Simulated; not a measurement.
One stationary structure of Si3N4. Space group Fd-3m (No. 227). Method: r2SCAN (plane waves to 500 eV, PAW, scalar-relativistic).

Space group Fd-3m, origin choice 1 (No. 227); a = b = c = 7.730 Å, α = β = γ = 90.00°

```json
[
 {"atom": "Si", "site": "16d", "symmetry": ".-3m", "x": "0.6250", "y": "0.6250", "z": "0.6250"},
 {"atom": "Si", "site": "8a", "symmetry": "-43m", "x": "0.0000", "y": "0.0000", "z": "0.0000"},
 {"atom": "N", "site": "32e", "symmetry": ".3m", "x": "0.3824", "y": "0.3824", "z": "0.3824"}
]
```
(The calculation used a cell of 14 atoms; values per cell refer to that cell.)

**Question.** Predict the band gap from r2SCAN.

**Answer.** 4.03 eV, direct within 0.03 eV (at Γ) (no spin-orbit coupling).

No spin polarisation in the result.

The run could not lose the symmetry of its start.

The first start was generated by placing the elements on the sites of a structure type. Materials Project lists a structure of Si3N4 in the same space group, Fd-3m (No. 227); the sites were not compared with it, nor with measured phases. Known forms of Si3N4 include space group No. 176.
